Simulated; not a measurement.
Q: Each is relaxed and computed with PBEsol in a plane-wave PAW code. Which is the only one with a gap?
(A) Zr2C, P4/nmm (Zr on 2a, Zr on 2c, C on 2c)
(B) SrZrO3, R3c (Sr on 6a, Zr on 6a, O on 18b)
(C) ZrB2, MoSi2 or CaC2 type
(D) ZrC, CsCl type

A: B, SrZrO3, R3c (Sr on 6a, Zr on 6a, O on 18b). SrZrO3: gap 3.76 eV (indirect); ZrC: metal; Zr2C: metal; ZrB2: metal. Constructed cells (a structure type filled with these elements, in neither database checked): ZrC, CsCl type; Zr2C, P4/nmm (Zr on 2a, Zr on 2c, C on 2c); ZrB2, MoSi2 or CaC2 type. Typed or built starts, not in the databases checked: SrZrO3, R3c (Sr on 6a, Zr on 6a, O on 18b). Not the usual ambient phase: SrZrO3, R3c (the ambient phase is orthorhombic, Pnma); ZrC, CsCl type; ZrB2, MoSi2 or CaC2 type. Unstable at this level: ZrC, CsCl type. All cells were relaxed under the symmetry of their starts (and spin orders); stability against distortions was not tested throughout. Rows with no word on spin ran without spin polarisation. Spin–orbit coupling is left out wherever it is not named.

Potentials: the earlier of the program's two PAW sets. The files were generated under PBE; for other functionals the program regenerates the frozen cores, and for LDA and PBEsol the local potential too.
